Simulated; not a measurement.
CaNiN:
```
CaNiN
1.0
    3.52676     0.00000     0.00000
    0.00000     3.52676     0.00000
    0.00000     0.00000     7.04048
Ca Ni N
2 2 2
Cartesian
  0.00000   0.00000   1.76012
  0.00000   0.00000   5.28036
  1.76338   1.76338   0.00000
  1.76338   1.76338   3.52024
  0.00000   1.76338   0.00000
  1.76338   0.00000   3.52024
```

Relaxed with r²SCAN. Special points in fractions of this cell's reciprocal vectors: Γ (0.000, 0.000, 0.000); X (0.000, 0.500, 0.000); M (0.500, 0.500, 0.000); Z (0.000, 0.000, 0.500); R (0.000, 0.500, 0.500); A (0.500, 0.500, 0.500).

List the band energies nearest the Fermi level at these points for plane-wave PAW r²SCAN.

In eV from the Fermi level; about four levels below and three above (degenerate sets whole), none deeper than 8.9 eV; points with the same levels are listed once.

```csv
k,below,above
Γ ↑,-2.27 -2.27 -1.69 -1.69 -1.44,1.60 1.96 2.73
X ↑,-1.97 -1.69 -1.48 -1.31,0.32 0.53 1.76
M ↑,-1.94 -1.94 -1.35 -1.20 -0.34,0.02 0.16 0.43
Z ↑,-1.92 -1.92 -1.70 -1.70,1.95 1.95 2.54 2.54
R ↑,-2.04 -1.72 -1.70 -1.43,0.20 0.53 2.08
A ↑,-1.95 -1.95 -1.16 -1.16,0.21 0.21 0.33 0.33
Γ ↓,-2.04 -1.63 -1.63 -1.36,1.64 1.97 2.74
X ↓,-1.92 -1.63 -1.44 -1.24,0.38 0.75 1.77
M ↓,-1.89 -1.89 -1.29 -1.16 -0.31,0.14 0.25 0.53 0.53
Z ↓,-1.86 -1.86 -1.64 -1.64,1.98 1.98 2.54 2.54
R ↓,-1.99 -1.66 -1.64 -1.39,0.26 0.75 2.08
A ↓,-1.89 -1.89 -1.12 -1.12,0.36 0.36 0.44 0.44
```

Space group P4_2/mmc. The workflow started from an entry of the Crystallography Open Database (COD). Whether it is the stable phase at ambient conditions was not checked. The cell was relaxed with r²SCAN under the symmetry of its start; whether a distortion lowers the energy is not shown. The run is spin-polarised and ended as a weak ferromagnet with about 0.18 μB per cell, hence the different levels of the two spins. Whether another magnetic state lies lower is not shown.

Potentials: the later of the program's two PAW sets.
